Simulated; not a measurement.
SiRu in space group P2_13 (No. 198; Si on 4a, Ru on 4a) at seven volumes, r²SCAN (plane waves, PAW), shape and atoms relaxed at each. One row is withheld.

| V (Å³/atom) | P (GPa) |
|---|---|
| 11.858 | 27.07 |
| 12.249 | 16.34 |
| 12.640 | 7.38 |
| 13.031 | 0.00 |
| 13.422 | ? |
| 13.813 | -11.01 |
| 14.204 | -15.09 |

Question: Fit the shown pressures and predict the withheld one.

Answer: P = (3/2)B₀(x^(7/2) − x^(5/2))[1 + (3/4)(B′ − 4)(x − 1)] with x = (V₀/V)^(2/3). Least squares on the six rows gives V₀ = 13.033 Å³/atom, B₀ = 222 GPa, B′ = 5.44. At V = 13.422, x = 0.9806 and P = -6.03 GPa. The run itself gave -6.02 GPa.

The r²SCAN relaxation kept the symmetry of its start. The run is not spin-polarised.

Potentials: the earlier of the program's two PAW sets.
